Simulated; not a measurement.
An input:

Input:
```yaml
crystal:
  lattice:
    - [5.567484072, 0.0, 0.0]
    - [0.0, 4.9274453169, 0.0]
    - [0.0, 0.0, 11.9180480777]
  atoms:
    - { symbol: Nb, position: [0.6061252848, 0.5142527531, 0.5029017792] }
    - { symbol: Nb, position: [0.3938747151, 0.4857472469, 0.0029017792] }
    - { symbol: Nb, position: [0.8938747152, 0.0142527531, 0.0029017792] }
    - { symbol: Nb, position: [0.1061252849, 0.9857472469, 0.5029017792] }
    - { symbol: Sb, position: [0.9588253486, 0.4524106444, 0.2560049817] }
    - { symbol: Sb, position: [0.0411746514, 0.5475893556, 0.7560049817] }
    - { symbol: Sb, position: [0.5411746514, 0.9524106444, 0.7560049817] }
    - { symbol: Sb, position: [0.4588253486, 0.0475893556, 0.2560049817] }
    - { symbol: O, position: [0.861671821, 0.2188889219, 0.5400042008] }
    - { symbol: O, position: [0.138328179, 0.7811110781, 0.0400042008] }
    - { symbol: O, position: [0.638328179, 0.7188889219, 0.0400042008] }
    - { symbol: O, position: [0.361671821, 0.2811110781, 0.5400042008] }
    - { symbol: O, position: [0.6472449489, 0.3339537906, 0.3386104715] }
    - { symbol: O, position: [0.3527550511, 0.6660462094, 0.8386104715] }
    - { symbol: O, position: [0.8527550511, 0.8339537906, 0.8386104715] }
    - { symbol: O, position: [0.1472449489, 0.1660462094, 0.3386104715] }
    - { symbol: O, position: [0.8278357449, 0.1669588252, 0.1488482805] }
    - { symbol: O, position: [0.1721642551, 0.8330411748, 0.6488482805] }
    - { symbol: O, position: [0.6721642551, 0.6669588252, 0.6488482805] }
    - { symbol: O, position: [0.3278357449, 0.3330411748, 0.1488482805] }
    - { symbol: O, position: [0.5772527661, 0.2024841293, 0.9387302862] }
    - { symbol: O, position: [0.4227472339, 0.7975158707, 0.4387302862] }
    - { symbol: O, position: [0.9227472339, 0.7024841293, 0.4387302862] }
    - { symbol: O, position: [0.0772527661, 0.2975158707, 0.9387302862] }
kpoints:
  mp_grid: { grid: [5, 6, 3] }
hamiltonian:
  xc: r2scan
  pseudopotentials: { paw: { folder: ./paw }, kind: paw }
scf:
  occupations: { method: gaussian, width: 0.01 }
relax:
  f_tol: 0.01
  max_steps: 60
  cell: { stress_tol: 0.015 }
output: { eigenvalues: true }
```

Task: How many symmetry operations and irreducible k-points will the run report?

Result: 4 operations, 24 of 90 k-points.

Task: With a cutoff of 500 eV, how many plane waves at Γ?

Result: 8263.

It took around 12 core-minutes (rough) on shared server cores.

Space group Pna2_1. The first step of the workflow began from a Materials Project structure, measured or hypothetical; the Crystallography Open Database files this formula in space group No. 33, but the cells were not matched. Its standing as an ambient phase is unchecked. Symmetry was held in the r²SCAN relaxation; whether a distortion lowers the energy is not shown. The run is not spin-polarised. Spin–orbit coupling is left out wherever it is not named.

Potentials: the earlier of the program's two PAW sets. The files were generated under PBE; for other functionals the program regenerates the frozen cores, and for LDA and PBEsol the local potential too.

The program is a plane-wave DFT code.
